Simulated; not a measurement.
W₂C:
```cif
data_CW2
_chemical_formula_sum 'C1 W2'
_space_group_name_H-M_alt 'P-3m1'
_space_group_IT_number 164
_space_group_name_Hall '-P 3 2"'
_cell_length_a 3.04921
_cell_length_b 3.04921
_cell_length_c 4.65449
_cell_angle_alpha 90.000
_cell_angle_beta 90.000
_cell_angle_gamma 120.000
loop_
_atom_site_label
_atom_site_type_symbol
_atom_site_symmetry_multiplicity
_atom_site_Wyckoff_symbol
_atom_site_fract_x
_atom_site_fract_y
_atom_site_fract_z
_atom_site_occupancy
C1 C 1 a 0.00000 0.00000 0.00000 1
W1 W 2 d 0.33333 0.66667 0.25365 1
```

Relaxed with r²SCAN.

Task: Which orbitals make up the states near the Fermi level in DFT-r²SCAN with PAW potentials?

Result: Within 0.5 eV of the Fermi level: W 5d 89 %, C 2p 8 %. Projections are on Löwdin-orthogonalised atomic valence shells; empty p or d shells of many metals are not among them.

Task: Tabulate the density of states.

Result: States/eV per cell of 3 atoms, in 0.25 eV bins, energy from the Fermi level.

```tsv
E (eV)	total	W 5d	C 2p	W 6s
-7.85	0.93	0.37	0.41	0.12
-7.60	0.37	0.16	0.16	0.03
-7.35	0.96	0.43	0.41	0.09
-7.10	1.51	0.64	0.69	0.12
-6.85	1.65	0.70	0.78	0.11
-6.60	2.33	1.06	1.13	0.08
-6.35	3.01	1.42	1.48	0.04
-6.10	4.03	1.95	1.98	0.03
-5.85	2.01	0.97	1.00	0.01
-5.60	0.39	0.27	0.11	0.00
-5.35	0.37	0.35	0.01	0.00
-5.10	0.56	0.52	0.02	0.01
-4.85	0.80	0.74	0.02	0.03
-4.60	1.25	1.09	0.04	0.09
-4.35	1.66	1.35	0.07	0.16
-4.10	2.86	2.12	0.14	0.38
-3.85	2.77	2.19	0.13	0.29
-3.60	2.58	2.02	0.19	0.23
-3.35	2.18	1.71	0.20	0.14
-3.10	1.86	1.46	0.16	0.13
-2.85	1.89	1.54	0.12	0.15
-2.60	2.23	1.72	0.15	0.19
-2.35	1.79	1.30	0.14	0.19
-2.10	0.94	0.74	0.07	0.08
-1.85	0.80	0.76	0.02	0.01
-1.60	0.99	0.93	0.03	0.01
-1.35	0.99	0.92	0.04	0.01
-1.10	0.99	0.92	0.05	0.01
-0.85	1.03	0.95	0.05	0.00
-0.60	1.06	0.99	0.05	0.00
-0.35	1.07	0.98	0.06	0.00
-0.10	1.17	1.07	0.07	0.01
0.15	1.60	1.41	0.14	0.02
0.40	1.90	1.63	0.19	0.03
0.65	1.99	1.68	0.21	0.04
0.90	2.21	1.87	0.21	0.06
1.15	1.89	1.64	0.17	0.03
1.40	2.11	1.81	0.19	0.04
1.65	2.94	2.56	0.26	0.05
1.90	3.09	2.70	0.27	0.05
2.15	2.45	2.15	0.20	0.04
2.40	2.48	2.16	0.20	0.06
2.65	2.79	2.34	0.26	0.11
2.90	2.16	1.78	0.23	0.08
3.15	1.97	1.63	0.21	0.07
3.40	1.72	1.35	0.21	0.08
3.65	1.19	0.82	0.20	0.06
3.90	1.12	0.74	0.19	0.05
4.15	1.70	1.02	0.31	0.07
4.40	1.73	1.00	0.39	0.08
4.65	1.69	0.99	0.40	0.08
```

The cell was relaxed with r²SCAN under the symmetry of its start; of distortions, only those at the zone centre were tested. No spin polarisation was allowed. Scalar-relativistic: spin–orbit coupling is off unless named, which matters more the heavier the elements.

Potentials: the later of the program's two PAW sets.
